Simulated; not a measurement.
MgTe (zinc blende, F-43m) under volume change, DFT-PBE with PAW potentials, scaled uniformly.

```csv
V (Å³/atom),E − E(relaxed) (meV/atom),P (GPa),gap on the k-mesh (eV)
31.369,34.8,3.89,2.76
32.403,14.6,2.39,2.61
33.437,3.5,1.10,2.46
34.471,0.0,0.00,2.33
35.505,3.1,-0.94,2.20
36.539,11.9,-1.75,2.08
37.573,25.5,-2.44,1.97
```

Problem. What does a third-order Birch–Murnaghan fit give for V₀, B₀ and B′?

Solution. V₀ = 34.47 Å³/atom, B₀ = 33.9 GPa, B′ = 4.2.

Problem. How does the gap respond to pressure near equilibrium?

Solution. dE_g/d ln V ≈ -4.4 eV, so dE_g/dP = −(dE_g/d ln V)/B₀ ≈ 130 meV/GPa (for the gap sampled on this mesh).

The PBE relaxation kept the symmetry of its start; phonons on a q-mesh show no instability. Scalar-relativistic: spin–orbit coupling is off unless named, which matters more the heavier the elements.

Potentials: the later of the program's two PAW sets.
